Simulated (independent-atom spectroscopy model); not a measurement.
Electron backscattering and penetration of DyB₂Rh₃

Material: DyB₂Rh₃, density 10.432 g/cm³ (from a DFT-relaxed cell). Monte Carlo simulation with 6000 electron tracks, free-atom Dirac elastic cross sections and the Joy-Luo stopping power; no straggling, secondaries or channelling.

Beam tilt 0° from the normal.

```csv
beam (keV),backscatter coefficient,mean exit energy / beam energy,depth holding 99 % of tracks (nm),median deposition depth (nm),radius holding 90 % of exits (nm)
7,0.38,0.73,180,52,90
30,0.41,0.74,1700,510,950
50,0.40,0.73,4000,1200,2200
```

Run: 3.0 s of CPU time on 1 thread of Intel(R) Xeon(R) Processor @ 2.60GHz (shared host), peak memory 0.87 GiB.
